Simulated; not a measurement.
# Ni3RuN3: a first pass over candidate cells

The calculation used DFT PBE, scalar-relativistic, plane waves, PAW. Each cell gets a short relaxation within its symmetry: 420 eV, a coarse mesh through Γ, smearing of 0.15 eV, at most 16 steps to 0.08 eV/Å and 0.8 GPa. Magnetic atoms start with parallel moments. Energies are free energies per atom, good to about 0.1 eV/atom between metallic cells, end volumes are rough, and groups of ends are read at 0.1 Å.

The candidates are structure types from databases with the species swapped and random cells on Wyckoff sites, with guessed sizes. Not shown: 6 further candidates, unfinished, in doubt or set aside.

```
 #              made from                       sites  V start (Å³/atom)
 1    random sites (R-3m)          Ni 9d; Ru 3b; N 9e               10.6
 2   random sites (Pm-3m)          Ni 3c; Ru 1b; N 3d               12.2
 3  random sites (P6/mmm)      Ni 3g; Ru 1b; N 2d, 1a               11.4
 4   random sites (P-3m1)      Ni 3f; Ru 1b; N 2d, 1a               10.9
 5   Ca3BN3 cell (P4/mmm)  Ni 2h, 1a; Ru 1b; N 2g, 1c                9.9
 6   random sites (P-62m)      Ni 3g; Ru 1b; N 2d, 1a               11.4
 7   LiCu3O3 cell (Pm-3m)          Ni 3d; Ru 1b; N 3c                9.3
 8    random sites (P4mm)  Ni 2c, 1b; Ru 1b; N 1b, 2c               12.5
 9   random sites (P-3m1)      Ni 2d, 1a; Ru 1b; N 3e               10.3
10  random sites (P6/mmm)      Ni 3g; Ru 1a; N 2c, 1b               11.4
11   random sites (Pm-3m)          Ni 3c; Ru 1a; N 3d               11.4
12   random sites (P-3m1)      Ni 3f; Ru 1a; N 2d, 1b               12.7
13  random sites (P4/mmm)  Ni 1a, 2h; Ru 1d; N 2f, 1b               12.2
14    random sites (P4mm)  Ni 2c, 1b; Ru 1a; N 2c, 1a               11.1
```

**Question.** What does the screen give?

**Answer.** The lowest end, though stopped early, has space group P4mm (No. 99) and 10.2 Å³/atom; only candidate 14 reaches it. The lowest start before relaxing, candidate 7, ends 0.22 eV/atom higher, so unrelaxed energies would have misled.

```
 #  E start (eV/atom)  E end (eV/atom)  end group  V end (Å³/atom)       finished  same end as
14               1.18             0.00       P4mm             10.2  stopped early            -
 5               5.58             0.11     P4/mmm              9.3            yes            -
 7               0.25             0.22      Pm-3m              9.7            yes            -
11               0.38             0.22      Pm-3m              9.8            yes            7
 1               0.31             0.22      Pm-3m              9.8            yes            7
 6               2.78             0.33      P-62m             15.1            yes            -
 4               1.55             0.37      P-3m1             12.8            yes            -
 3               2.36             0.41     P6/mmm             15.6            yes            -
12               1.57             0.58      P-3m1             11.7  stopped early            -
 8               4.59             0.60       P4mm             13.9  stopped early            -
10               1.75             0.78     P6/mmm             10.0  stopped early            -
13               3.28             0.98     P4/mmm             12.3            yes            -
 9               1.33             1.16      P-3m1             10.9            yes            -
 2               1.49             1.49      Pm-3m             12.2            yes            -
```

Energies count from the lowest end; groups are read at 0.1 Å. Cells stopped early, at the step cap or the time limit, are upper bounds. Ends are matched loosely, so a merged end can be a slightly distorted copy, and ends listed apart can be strained forms of one structure.

The starting moments died out in most of the four lowest ends; another start or a finer mesh might hold them. The runs shown took about 20 CPU minutes on Arm Neoverse V2, a shared host. Some types were kept out of the candidates beforehand, so the set may lack a known form.
